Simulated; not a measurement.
BN (space group P6_3/mmc)

```yaml
crystal:
  lattice:
    - [2.50432, 0.00000, 0.00000]
    - [-1.25216, 2.16881, 0.00000]
    - [0.00000, 0.00000, 7.03541]
  atoms:
    - { symbol: B, position: [0.66667, 0.33333, 0.75000] }
    - { symbol: B, position: [0.33333, 0.66667, 0.25000] }
    - { symbol: N, position: [0.66667, 0.33333, 0.25000] }
    - { symbol: N, position: [0.33333, 0.66667, 0.75000] }
```

This relaxed cell (volume V₀) is scaled evenly in all directions, its shape held. Symmetry pins the atoms to their sites.

All values below come from PBEsol (plane waves to 420 eV, PAW, scalar-relativistic). k mesh 15×15×5 (Γ-centred), Fermi-Dirac smearing 0.05 eV. Energies are smeared free energies. Stress and pressure are positive under compression. With the shape held, the modulus is that of even scaling; a crystal free to change shape is softer. BN was relaxed with its symmetry unable to fall. The relaxation of BN began in Pnma and ended in this group. ΔE is measured from the relaxed starting cell.

| V (Å³/atom) | ΔE (meV/atom) |
|---|---|
| 8.598 | 80.0 |
| 8.789 | 49.5 |
| 8.980 | 27.0 |
| 9.171 | 11.6 |
| 9.362 | 2.8 |
| 9.553 | 0.0 |
| 9.744 | 2.6 |
| 9.935 | 10.3 |
| 10.126 | withheld |
| 10.317 | 38.8 |
| 10.508 | 58.9 |

Question: Fit a third-order Birch-Murnaghan form (E₀, V₀, B₀, B₀′ free) to the given rows and predict ΔE at V = 10.126.

Answer: Least squares on the 10 given rows: ΔE = E₀ + (9V₀B₀/16)·y²·[2 + (B₀′ − 4)y], y = (V₀/V)^(2/3) − 1, with V₀ = 9.553 Å³/atom, B₀ = 228.9 GPa (160.2 GPa = 1 eV/Å³; the term in eV is multiplied by 1000), B₀′ = 3.58, E₀ = -0.01 meV/atom; root-mean-square residual 0.02 meV/atom. At 10.126 the fit gives 22.4 meV/atom; the calculation gives 22.4 meV/atom, the same to the digits shown. For the pressure the fit gives -12.0 GPa against the computed -12.0 GPa.

(Under strain, the slope of the energy per volume gives the stress and its curvature an elastic modulus.)
